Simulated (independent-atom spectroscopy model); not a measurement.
## X-ray reflectivity of CaF₂ / GaP / B₄C / ZnO / Al₂O₃

Model calculation of the specular X-ray reflectivity by Parratt recursion with Névot-Croce roughness and Henke factors; no beam divergence or background; θ is the grazing angle of incidence, not 2θ. Photon energy 8047.8 eV; layers from the top.

```csv
layer,density (g/cm³),thickness (nm),roughness of its top (nm)
CaF₂,2.97,3.18,0.53
GaP,3.95,29.9,0.16
B₄C,2.41,10.3,0.57
ZnO,5.04,43.4,0.57
Al₂O₃,3.95,substrate,0.15
```

| θ (°) | log₁₀ R |
| --- | --- |
| 0.06 | -0.01 |
| 0.07 | -0.01 |
| 0.08 | -0.01 |
| 0.09 | -0.01 |
| 0.1 | -0.01 |
| 0.11 | -0.01 |
| 0.12 | -0.01 |
| 0.13 | -0.02 |
| 0.14 | -0.02 |
| 0.15 | -0.02 |
| 0.16 | -0.02 |
| 0.17 | -0.02 |
| 0.18 | -0.03 |
| 0.19 | -0.03 |
| 0.2 | -0.03 |
| 0.21 | -0.04 |
| 0.22 | -0.04 |
| 0.23 | -0.05 |
| 0.24 | -0.05 |
| 0.25 | -0.07 |
| 0.26 | -0.11 |
| 0.27 | -0.32 |
| 0.28 | -0.11 |
| 0.29 | -0.19 |
| 0.3 | -0.49 |
| 0.31 | -0.73 |
| 0.32 | -0.56 |
| 0.33 | -0.57 |
| 0.34 | -0.57 |
| 0.35 | -0.90 |
| 0.36 | -1.69 |
| 0.37 | -2.88 |
| 0.38 | -2.24 |
| 0.39 | -1.42 |
| 0.4 | -1.23 |
| 0.41 | -1.34 |
| 0.42 | -1.65 |
| 0.43 | -1.90 |
| 0.44 | -2.12 |
| 0.45 | -2.79 |
| 0.46 | -2.59 |
| 0.47 | -2.01 |
| 0.48 | -1.89 |
| 0.49 | -2.07 |
| 0.5 | -2.45 |
| 0.51 | -2.75 |
| 0.52 | -2.91 |
| 0.53 | -3.27 |
| 0.54 | -2.73 |
| 0.55 | -2.25 |
| 0.56 | -2.06 |
| 0.57 | -2.10 |
| 0.58 | -2.31 |
| 0.59 | -2.64 |
| 0.6 | -3.03 |
| 0.61 | -3.59 |
| 0.62 | -3.70 |
| 0.63 | -2.85 |
| 0.64 | -2.45 |
| 0.65 | -2.30 |

The reflectivity stays below one half from 0.3° on. Away from its ends the grid shows 6 minima deeper than 0.02 in log₁₀ R, and log₁₀ R is -2.3 at 0.65°.
